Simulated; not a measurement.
Sb (simple cubic) was relaxed and computed twice (plane waves, PAW), once with LDA and once with r²SCAN+D4.

```json
[
 {"": "cell", "run 1": "a = b = c = 3.0407 Å, α = β = γ = 90.00°", "run 2": "a = b = c = 3.0719 Å, α = β = γ = 90.00°"},
 {"": "K_Hill (GPa)", "run 1": "65.3", "run 2": "62.0"},
 {"": "G_Hill (GPa)", "run 1": "25.8", "run 2": "27.9"},
 {"": "Θ_D (K)", "run 1": "208", "run 2": "217"}
]
```

Task: Which run used which functional?

Result: Run 1 is LDA, run 2 is r²SCAN+D4.

Not the usual ambient phase: Sb, simple cubic. All cells were relaxed under the symmetry of their starts (and spin orders); stability against distortions was not tested throughout. Scalar-relativistic: spin–orbit coupling is off unless named, which matters more the heavier the elements.

Potentials: the later of the program's two PAW sets.

The program is a plane-wave DFT code.
